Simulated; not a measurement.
A starting guess for Ru:

```xyz
2
Lattice="2.7000 0.0000 0.0000 -1.3500 2.3383 0.0000 0.0000 0.0000 4.2768" Properties=species:S:1:pos:R:3 pbc="T T T"
Ru     0.0000     1.5588     3.2076
Ru     1.3500     0.7794     1.0692
```

Q: What pressure does DFT-LDA with PAW potentials find here?

A: -10.6 GPa.

Q: Cell and atoms are relaxed under the start's symmetry. What changes?

A: The volume shrinks by 3.0 % and the energy changes by -14 meV/atom; space group P6_3/mmc. Structure at the end of this first relaxation, on a 14×14×8 k-mesh:
```xyz
2
Lattice="2.6762 0.0000 0.0000 -1.3381 2.3177 0.0000 0.0000 0.0000 4.2209" Properties=species:S:1:pos:R:3 pbc="T T T"
Ru     0.0000     1.5451     3.1657
Ru     1.3381     0.7726     1.0552
```

The LDA relaxation kept the symmetry of its start. The run is not spin-polarised.

Potentials: the later of the program's two PAW sets.
